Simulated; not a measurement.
CuCl$_{2}$:
```cif
data_Cl4Cu2
_chemical_formula_sum 'Cu2 Cl4'
_space_group_name_H-M_alt 'C2/m'
_space_group_IT_number 12
_space_group_name_Hall '-C 2y'
_cell_length_a 8.14836
_cell_length_b 3.28533
_cell_length_c 6.72306
_cell_angle_alpha 90.000
_cell_angle_beta 115.965
_cell_angle_gamma 90.000
loop_
_space_group_symop_operation_xyz
  'x, y, z'
  '-x, -y, -z'
  '-x, y, -z'
  'x, -y, z'
  'x+1/2, y+1/2, z'
  '-x+1/2, -y+1/2, -z'
  '-x+1/2, y+1/2, -z'
  'x+1/2, -y+1/2, z'
loop_
_atom_site_label
_atom_site_type_symbol
_atom_site_symmetry_multiplicity
_atom_site_Wyckoff_symbol
_atom_site_fract_x
_atom_site_fract_y
_atom_site_fract_z
_atom_site_occupancy
Cu1 Cu 2 a 0.00000 0.00000 0.00000 1
Cl1 Cl 4 i 0.48906 0.00000 0.22636 1
```
(The calculation used a cell of 3 atoms; values per cell refer to that cell.)

Relaxed with PBE.

Which orbitals make up the states near the Fermi level in plane-wave PAW PBE?

Within 0.5 eV of the Fermi level: Cl 3p 55 %, Cu 3d 42 %. Projections are on Löwdin-orthogonalised atomic valence shells; empty p or d shells of many metals are not among them.

Tabulate the density of states.

States/eV per cell of 3 atoms, in 0.25 eV bins, energy from the Fermi level.

```tsv
E (eV)	total	Cl 3p	Cu 3d	Cu 4s
-7.85	0.00	0.00	0.00	0.00
-7.60	0.00	0.00	0.00	0.00
-7.35	0.00	0.00	0.00	0.00
-7.10	0.00	0.00	0.00	0.00
-6.85	0.00	0.00	0.00	0.00
-6.60	0.00	0.00	0.00	0.00
-6.35	0.00	0.00	0.00	0.00
-6.10	0.00	0.00	0.00	0.00
-5.85	0.00	0.00	0.00	0.00
-5.60	1.27	0.89	0.14	0.22
-5.35	1.36	0.96	0.19	0.17
-5.10	2.29	1.60	0.37	0.21
-4.85	2.42	1.69	0.36	0.23
-4.60	2.33	1.62	0.57	0.07
-4.35	6.06	3.98	1.98	0.02
-4.10	3.75	2.47	1.17	0.03
-3.85	1.46	1.08	0.31	0.03
-3.60	3.29	2.44	0.73	0.03
-3.35	5.87	3.71	2.04	0.04
-3.10	3.91	2.42	1.43	0.02
-2.85	4.07	2.61	1.39	0.02
-2.60	4.36	3.12	1.17	0.01
-2.35	3.27	2.14	1.08	0.01
-2.10	4.49	2.11	2.33	0.02
-1.85	10.22	2.36	7.74	0.07
-1.60	8.68	1.47	6.86	0.31
-1.35	3.72	1.32	2.33	0.04
-1.10	6.67	2.96	3.66	0.01
-0.85	0.49	0.23	0.25	0.00
-0.60	0.00	0.00	0.00	0.00
-0.35	1.16	0.57	0.55	0.00
-0.10	3.15	1.68	1.39	0.00
0.15	2.42	1.40	0.98	0.00
0.40	1.27	0.79	0.48	0.00
0.65	0.00	0.00	0.00	0.00
0.90	0.00	0.00	0.00	0.00
1.15	0.00	0.00	0.00	0.00
1.40	0.00	0.00	0.00	0.00
1.65	0.00	0.00	0.00	0.00
1.90	0.00	0.00	0.00	0.00
2.15	0.00	0.00	0.00	0.00
2.40	0.00	0.00	0.00	0.00
2.65	0.00	0.00	0.00	0.00
2.90	0.00	0.00	0.00	0.00
3.15	0.00	0.00	0.00	0.00
3.40	0.00	0.00	0.00	0.00
3.65	0.00	0.00	0.00	0.00
3.90	0.04	0.00	0.00	0.03
4.15	0.12	0.02	0.00	0.08
4.40	0.20	0.03	0.00	0.13
4.65	0.63	0.12	0.01	0.37
```

The workflow started from an entry of the Crystallography Open Database (COD). Whether it is the stable phase at ambient conditions was not checked. The PBE relaxation kept the symmetry of its start; whether a distortion lowers the energy is not shown. The run is not spin-polarised. The volume lies over 15 % above that of the usual cell of this phase: another minimum, or an error of the functional. A crystal of weakly bound chains computed without a dispersion correction: the cell and the soft elastic constants depend strongly on that. Without spin polarisation and U, an open-shell compound can come out a false metal.

Potentials: the later of the program's two PAW sets.
